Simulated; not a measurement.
SrRuO3 (cubic perovskite, space group No. 221), the unnamed program at the PBEsol level (PAW), all energies at zero smearing, with the estimated change up to a 700 eV cutoff added, with one set of potentials and settings (totals compare only within such a set). Cell of 5 atoms (1 Sr, 1 Ru, 3 O): -10992.889 eV.

```csv
element,reference phase,E (eV/atom)
Sr,"Fm-3m, 1 atoms in the cell",-3492.2323
Ru,"P6_3/mmc, 2 atoms in the cell",-5816.5470
O,"C2/m, 4 atoms in the cell, spin-polarised",-558.3609
```

Formation energy per atom, worked out: (-10992.889 − 1×(-3492.2323) − 1×(-5816.5470) − 3×(-558.3609))/5 = -1.805 eV/atom (-174 kJ per mol of atoms), at 0 K, without zero-point energy or fitted corrections.

Space group Pm-3m (cubic perovskite). The start of the workflow was typed in or built on a structure type; the Crystallography Open Database copy checked does not list it. COD files the formula under space group No. 62. Whether it is the stable phase at ambient conditions was not checked. The PBEsol relaxation kept the symmetry of its start; whether a distortion lowers the energy is not shown. Spin order of the final state: ferromagnetic, chosen from 4 collinear starts compared on coarse meshes (ties went to the first, and starts can fall back to one state), not a proven ground state. No Hubbard U is applied. The references are the lowest solids computed at this level, not always the standard phases (solids in place of the gases).

Potentials: the earlier of the program's two PAW sets. The files were generated under PBE; for other functionals the program regenerates the frozen cores, and for LDA and PBEsol the local potential too.
